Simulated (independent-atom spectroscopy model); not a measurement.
# X-ray reflectivity of TiN / SiC / NiO / Si

Calculated: specular X-ray reflectivity by Parratt recursion with Névot-Croce roughness and Henke factors; no beam divergence or background; θ is the grazing angle of incidence, not 2θ. Photon energy 17479.3 eV; layers from the top.

```tsv
layer	density (g/cm³)	thickness (nm)	roughness of its top (nm)
TiN	4.57	7.7	0.53
SiC	2.79	23.6	0.86
NiO	5.67	49.2	0.39
Si	2.33	substrate	0.63
```

```
θ (°)  log₁₀ R
 0.06    -0.01
 0.07    -0.01
 0.08    -0.01
 0.09    -0.01
  0.1    -0.02
 0.11    -0.02
 0.12    -0.06
 0.13    -0.05
 0.14    -0.05
 0.15    -0.21
 0.16    -0.50
 0.17    -0.37
 0.18    -0.69
 0.19    -1.04
  0.2    -1.50
 0.21    -2.07
 0.22    -1.16
 0.23    -1.64
 0.24    -1.33
 0.25    -2.61
 0.26    -2.47
 0.27    -2.65
 0.28    -1.81
 0.29    -2.56
  0.3    -2.26
 0.31    -2.75
 0.32    -2.61
 0.33    -3.00
 0.34    -2.29
 0.35    -2.24
 0.36    -3.39
 0.37    -2.86
 0.38    -4.29
 0.39    -2.51
  0.4    -2.74
 0.41    -2.67
 0.42    -2.58
 0.43    -3.94
 0.44    -3.31
 0.45    -4.21
 0.46    -2.88
 0.47    -2.89
 0.48    -3.48
 0.49    -3.19
  0.5    -4.11
 0.51    -3.63
 0.52    -3.89
 0.53    -3.43
 0.54    -3.24
 0.55    -4.24
 0.56    -4.30
 0.57    -5.51
 0.58    -3.58
 0.59    -3.56
  0.6    -3.96
 0.61    -3.64
 0.62    -4.40
 0.63    -4.36
 0.64    -4.33
 0.65    -3.94
```

The reflectivity stays below one half from 0.16° on. Away from its ends the grid shows 19 minima deeper than 0.02 in log₁₀ R, and log₁₀ R is -3.9 at 0.65°. Above the critical angle this step would barely resolve the fastest fringes.
